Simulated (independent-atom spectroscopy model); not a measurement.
## X-ray reflectivity of Cr / SiO₂

Simulated: specular X-ray reflectivity by Parratt recursion with Névot-Croce roughness and Henke factors; no beam divergence or background; θ is the grazing angle of incidence, not 2θ. Photon energy 8047.8 eV; layers from the top.

```tsv
layer	density (g/cm³)	thickness (nm)	roughness of its top (nm)
Cr	6.83	16.8	0.23
SiO₂	2.2	substrate	0.52
```

(θ (°), log₁₀ R): (0.100, -0.03), (0.150, -0.04), (0.200, -0.06), (0.250, -0.09), (0.300, -0.14), (0.350, -0.26), (0.400, -0.66), (0.450, -1.62), (0.500, -1.30), (0.550, -1.40), (0.600, -1.96), (0.650, -2.58), (0.700, -2.10), (0.750, -2.03), (0.800, -2.33), (0.850, -3.02), (0.900, -2.98), (0.950, -2.62), (1.000, -2.62), (1.050, -2.94), (1.100, -3.57), (1.150, -3.40), (1.200, -3.08), (1.250, -3.08), (1.300, -3.38), (1.350, -3.91), (1.400, -3.79), (1.450, -3.49), (1.500, -3.47), (1.550, -3.72), (1.600, -4.16), (1.650, -4.14), (1.700, -3.86), (1.750, -3.82), (1.800, -4.01), (1.850, -4.37), (1.900, -4.44), (1.950, -4.21), (2.000, -4.14), (2.050, -4.27), (2.100, -4.56), (2.150, -4.69), (2.200, -4.52), (2.250, -4.44), (2.300, -4.53), (2.350, -4.75), (2.400, -4.90), (2.450, -4.80), (2.500, -4.72), (2.550, -4.77)

The reflectivity stays below one half from 0.4° on. Away from its ends the grid shows 9 minima deeper than 0.02 in log₁₀ R, and log₁₀ R is -4.8 at 2.55°.
